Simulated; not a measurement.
Energy over volume and axial ratio for La2SeO2 (space group P-3m1)

La₂SeO₂ (space group P-3m1)

```xyz
5
Lattice="4.0930 0.0000 0.0000 -2.0465 3.5447 0.0000 0.0000 0.0000 7.1715" Properties=species:S:1:pos:R:3 pbc="T T T"
La     2.0465     1.1816     5.1027
La     0.0000     2.3631     2.0688
Se     0.0000     0.0000     0.0000
O      2.0465     1.1816     2.6990
O      0.0000     2.3631     4.4724
```

Grid over V/V₀ and (c/a)/(c/a)₀, subscript 0 meaning the relaxed cell; the conventional c axis lies along z; no internal relaxation.

These are r2SCAN (plane waves to 500 eV, PAW, scalar-relativistic) values and carry that method's errors. k mesh 9×9×5 (Γ-centred), Fermi-Dirac smearing 0.05 eV. E stands for the smeared free energy. Stress and pressure are positive under compression. As the atoms are clamped, bonds stretch with the cell, which overstates energies and stresses. La2SeO2 is run without spin polarisation. La2SeO2 was relaxed with its symmetry unable to fall. ΔE is measured from the relaxed starting cell.

ΔE (eV/atom), with V/V₀ across and (c/a)/(c/a)₀ down:

| (c/a)/(c/a)₀ \ V/V₀ | 0.920 | 0.960 | 1.000 | 1.040 | 1.080 |
|---|---|---|---|---|---|
| 0.920 | 0.0909 | 0.0457 | 0.0284 | 0.0337 | 0.0574 |
| 0.960 | 0.0617 | 0.0206 | 0.0069 | 0.0155 | 0.0422 |
| 1.000 | 0.0508 | 0.0118 | 0.0000 | 0.0103 | 0.0384 |
| 1.040 | 0.0567 | 0.0181 | 0.0066 | 0.0172 | 0.0455 |
| 1.080 | 0.0781 | 0.0385 | 0.0260 | 0.0355 | 0.0629 |

P (GPa), with V/V₀ across and (c/a)/(c/a)₀ down:

| (c/a)/(c/a)₀ \ V/V₀ | 0.920 | 0.960 | 1.000 | 1.040 | 1.080 |
|---|---|---|---|---|---|
| 0.920 | 11.8 | 5.8 | 1.0 | -2.9 | -6.1 |
| 0.960 | 11.0 | 5.1 | 0.3 | -3.5 | -6.6 |
| 1.000 | 10.5 | 4.7 | 0.0 | -3.8 | -6.9 |
| 1.040 | 10.4 | 4.6 | -0.1 | -3.9 | -6.9 |
| 1.080 | 10.6 | 4.8 | 0.1 | -3.7 | -6.8 |

Derived quantities:

```
Item                                                                                                                                 Value
--------------------------------------------------------------------------------------  --------------------------------------------------
Modulus against c/a change at fixed volume, (3/4V)·∂²E/∂(ln c/a)² (fit, atoms clamped)     49 GPa, an upper bound as the atoms could relax
Lowest place on the grid                                                                 V/V₀ = 1.000, (c/a)/(c/a)₀ = 1.000 (0.0 meV/atom)
Highest place on the grid                                                               V/V₀ = 0.920, (c/a)/(c/a)₀ = 0.920 (90.9 meV/atom)
```

(A scan under strain: stresses follow from slopes of the energy per volume, elastic moduli from its curvatures.)
